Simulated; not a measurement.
A starting guess for C:

```
CELL_PARAMETERS angstrom
      0.00000     1.78500     1.78500
      1.78500     0.00000     1.78500
      1.78500     1.78500     0.00000
ATOMIC_POSITIONS crystal
  C  0.50000 0.50000 0.50000
  C  0.75000 0.75000 0.75000
```

What pressure does PBEsol in a plane-wave PAW code find here?

-6.0 GPa.

Cell and atoms are relaxed under the start's symmetry. What changes?

The volume shrinks by 1.4 % and the energy changes by -1 meV/atom; space group Fd-3m. Structure at the end of this first relaxation, on an 11×11×11 k-mesh:
```
CELL_PARAMETERS angstrom
      0.00000     1.77690     1.77690
      1.77690     0.00000     1.77690
      1.77690     1.77690     0.00000
ATOMIC_POSITIONS crystal
  C  0.50000 0.50000 0.50000
  C  0.75000 0.75000 0.75000
```

The cell was relaxed with PBEsol under the symmetry of its start.

Potentials: the later of the program's two PAW sets.
